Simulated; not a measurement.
AlPd:
```yaml
crystal:
  lattice:
    - [3.05103, 0.00000, 0.00000]
    - [0.00000, 3.05103, 0.00000]
    - [0.00000, 0.00000, 3.05103]
  atoms:
    - { symbol: Pd, position: [0.00000, 0.00000, 0.00000] }
    - { symbol: Al, position: [0.50000, 0.50000, 0.50000] }
```

Relaxed with r²SCAN.

Question: Give the Bader charges and basin volumes of the independent atoms, r²SCAN (plane waves, PAW).

Answer: 

| atom | Bader charge (e) | Bader volume (Å³) |
|---|---|---|
| Pd1 | -1.82 | 21.8 |
| Al2 | +1.82 | 6.6 |

Space group Pm-3m (CsCl type). The start of the workflow was typed in or built on a structure type; the Crystallography Open Database copy checked does not list it. Whether it is the stable phase at ambient conditions was not checked. Symmetry was held in the r²SCAN relaxation; its stability against distortions is not shown here. No spin polarisation was allowed.

Potentials: the later of the program's two PAW sets.
